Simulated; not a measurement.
**BPt2: rattling a relaxed structure**

Computed with DFT PBE, scalar-relativistic, plane waves, PAW. Settings: cutoff 420 eV, Γ-centred mesh 12×12×18 on the computed 3-atom cell, Gaussian smearing of 0.10 eV; no spin polarisation.

The cell below (3 atoms, P6/mmm (No. 191)) is relaxed within its symmetry. It is a trial structure, and others of BPt2 can lie lower.

```
B Pt
1.0
     4.35648    0.00000    0.00000
    -2.17824    3.77282    0.00000
     0.00000    0.00000    2.65960
B Pt
1 2
Direct
  0.00000 0.00000 0.00000
  0.33333 0.66667 0.50000
  0.66667 0.33333 0.50000
```

For the test a repeat of it with 6 atoms was strained at random by about 1.5 %, the atoms were moved at random (σ = 0.05 Å), and all was relaxed without symmetry on a coarse k mesh of 8×6×4 with 0.1 eV smearing. The unmoved cell, run with the same settings, is the reference; its energy there differs by 17 meV/atom from that of the cell above, which cancels only where start and end are alike, and differences of a few meV/atom aren't resolved.

Spin–orbit coupling is left out.

(1) What happens?

Answers

(1) It doesn't return. The energy falls by 1362 meV/atom on that mesh, the volume changes by -7.9 %, and the end has space group P1 (No. 1) at a loose tolerance.

Cost: 3 runs of about 14 core-minutes in all, on Arm Neoverse V2 (shared hosts).